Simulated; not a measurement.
**Question.** SnSb (rock salt, space group No. 225) is relaxed with plane-wave PAW PBE. What lattice parameters of the conventional cell result?

**Answer.** a = 6.188 Å.

**Question.** Is it a metal or does it have a gap at this level?

**Answer.** No gap at this level.

Space group Fm-3m (rock salt). The workflow started from an entry of the Crystallography Open Database (COD), which files this formula under 2 space groups. Whether it is the stable phase at ambient conditions was not checked. The cell was relaxed with PBE under the symmetry of its start; its stability against distortions is not shown here. Spin–orbit coupling is left out wherever it is not named.

Potentials: the later of the program's two PAW sets.
